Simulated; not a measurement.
## Th₃Cd

Level of theory: DFT, LDA, scalar-relativistic, no spin polarisation; plane waves to 420 eV with PAW datasets, 10×10×10 k-mesh, Gaussian smearing of 0.05 eV; PAW files: the program's generated set soft_2.

```
Cd Th
1.0
    -2.40546    2.40546    4.93675
     2.40546   -2.40546    4.93675
     2.40546    2.40546   -4.93675
Cd Th
1 3
Direct
  0.00000 0.00000 0.00000
  0.75000 0.25000 0.50000
  0.25000 0.75000 0.50000
  0.50000 0.50000 0.00000
```

The chain of runs began from a structure of the Materials Project database, expanded in volume; all values here are this work's own. Such entries can be computed or ordered models and not known phases.

At this volume the pressure is -1.6 GPa, so the search was stopped short, and this level's equilibrium lies at a smaller volume.

The cell has space group I4/mmm (read at 0.01 Å). In it the stress is -1.58, -1.58, -1.64, 0.00, 0.00, 0.00 GPa and the largest force component 0.000 eV/Å. Each change below starts from this cell, without further relaxation. Stress is in GPa, positive in compression, in the order xx, yy, zz, yz, xz, xy; energies are counted from the cell above and are free energies with the smearing's entropy, which match forces and stress in a metal.

Task: What happens when atom 2 (Th) is moved by 0.05 Å along x?

Result: The energy changes by 6.3 meV per cell, and the force on it along the shift is -0.252 eV/Å (−F/u = 5.04 eV/Å²). Stress: -1.58, -1.57, -1.60, 0.00, -0.05, 0.00.
| atom | Fx (eV/Å) | Fy | Fz |
| --- | --- | --- | --- |
| Cd1 | 0.039 | 0.000 | 0.004 |
| Th2 | -0.252 | 0.000 | 0.000 |
| Th3 | 0.131 | 0.000 | -0.001 |
| Th4 | 0.083 | 0.000 | -0.004 |
In a harmonic crystal the energy would rise by −½F·u = ½ × 5.04 × 0.05² eV = 6.3 meV, which matches.

Task: What stress follows from an engineering strain of 1 % in xx, atoms carried along?

Result: -2.46, -2.29, -2.04, 0.00, 0.00, 0.00 GPa; the energy changes by 14.4 meV per cell.
| atom | Fx (eV/Å) | Fy | Fz |
| --- | --- | --- | --- |
| Cd1 | 0.000 | 0.000 | 0.000 |
| Th2 | 0.000 | 0.000 | -0.017 |
| Th3 | 0.000 | 0.000 | 0.017 |
| Th4 | 0.000 | 0.000 | 0.000 |
The change of the stress over the strain gives a clamped-atom stiffness of about 89 GPa for this component, a secant value that lies under the elastic constant in tension and over it in compression, by several per cent for each per cent of strain.
In a harmonic crystal the energy would rise by V(½Cε² − σ₀ε), with σ₀ the stress of the unstrained cell, = 14.4 meV, which matches.

No spin–orbit coupling, a notable omission for heavy elements.

Run times: 3 timed runs behind this (LDA single point; inputs of 4 atoms) took 19 to 53 s of wall time each, on 4 threads (processor not recorded). Launch command: `dft run input.yaml --threads 4 --pin off --max-ram 4096MiB --backend cpu --events-out ev --progress --plain --runs-dir out`. The program was a development build.
